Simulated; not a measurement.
## Data sheet: Zr2C (DFT)

Zr2C:
```cif
data_C2Zr4
_chemical_formula_sum 'Zr4 C2'
_space_group_name_H-M_alt 'P4/nmm :1'
_space_group_IT_number 129
_space_group_name_Hall 'P 4ab 2ab -1ab'
_cell_length_a 3.60192
_cell_length_b 3.60192
_cell_length_c 6.90406
_cell_angle_alpha 90.000
_cell_angle_beta 90.000
_cell_angle_gamma 90.000
loop_
_space_group_symop_operation_xyz
  'x, y, z'
  '-y+1/2, x+1/2, z'
  '-x, -y, z'
  'y+1/2, -x+1/2, z'
  'x+1/2, -y+1/2, -z'
  '-y, -x, -z'
  '-x+1/2, y+1/2, -z'
  'y, x, -z'
  '-x+1/2, -y+1/2, -z'
  'y, -x, -z'
  'x+1/2, y+1/2, -z'
  '-y, x, -z'
  '-x, y, z'
  'y+1/2, x+1/2, z'
  'x, -y, z'
  '-y+1/2, -x+1/2, z'
loop_
_atom_site_label
_atom_site_type_symbol
_atom_site_symmetry_multiplicity
_atom_site_Wyckoff_symbol
_atom_site_fract_x
_atom_site_fract_y
_atom_site_fract_z
_atom_site_occupancy
Zr1 Zr 2 a 0.00000 0.00000 0.00000 1
Zr2 Zr 2 c 0.50000 0.00000 0.36982 1
C1 C 2 c 0.00000 0.50000 0.27077 1
```

Space group P4/nmm (No. 129); conventional cell a = b = 3.6019 Å, c = 6.9041 Å, α = β = γ = 90.00°.

Method: DFT-PBEsol with PAW potentials. The cell and atoms are relaxed at this level. Other levels are named where they apply.

### Cell and energy

| Quantity | Value |
|---|---|
| Volume per atom | 14.93 Å³ |
| Density | 7.21 g/cm³ |
| Formation energy from the elements (no fitted shifts) | -0.007 eV/atom |

### Electronic structure

| Item | Value |
|---|---|
| Electronic character | metallic (no gap) |
| Density of states at the Fermi level | 0.36 states/eV per atom (mean over ±0.08 eV) |
| Gap with spin–orbit coupling | none (metallic) |

### Mechanics

| Quantity | Result |
|---|---|
| Bulk modulus (Birch–Murnaghan fit) | 169 GPa |
| Pressure derivative B′ | 4.2 |

### Phonons

| Item | Value |
|---|---|
| Highest zone-centre frequency | 412 cm⁻¹ |
| Zone-centre stability | no imaginary mode at Γ |

A made-up cell: these elements were put on the sites of a structure type; neither database checked (COD, Materials Project) lists it. Its standing as an ambient phase is unchecked. Symmetry was held in the PBEsol relaxation. No spin polarisation was allowed. As this level gives no gap, phonon frequencies hold no LO–TO term and depend on the k-mesh and smearing (Fermi–Dirac, 0.1 eV here). The references are the lowest solids computed at this level, not always the standard phases. Spin–orbit coupling is left out wherever it is not named.

Potentials: the earlier of the program's two PAW sets. The files were generated under PBE; for other functionals the program regenerates the frozen cores, and for LDA and PBEsol the local potential too.
